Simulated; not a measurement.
Consider the following.

GdN:
```xyz
2
Lattice="0.0000 2.4869 2.4869 2.4869 0.0000 2.4869 2.4869 2.4869 0.0000" Properties=species:S:1:pos:R:3 pbc="T T T"
Gd     0.0000     0.0000     0.0000
N      2.4869     2.4869     2.4869
```
The run is spin-polarised.

This is the r²SCAN-relaxed structure.

**Question.** All from r²SCAN (plane waves, PAW), unless another level is named. Predict the Bader charges.

**Answer.** Gd +1.84, N -1.84 e.

Space group Fm-3m (rock salt). The r²SCAN relaxation kept the symmetry of its start. Magnetic state: ferromagnetic, chosen from 3 collinear starts compared on coarse meshes (ties went to the first, and starts can fall back to one state), not a proven ground state. The 4f shell is in the valence, and the state reached may lie above the lowest one. Other orbital occupations within this spin state were not tried. No Hubbard U is applied. Scalar-relativistic: spin–orbit coupling is off unless named, which matters more the heavier the elements.

Potentials: the later of the program's two PAW sets.
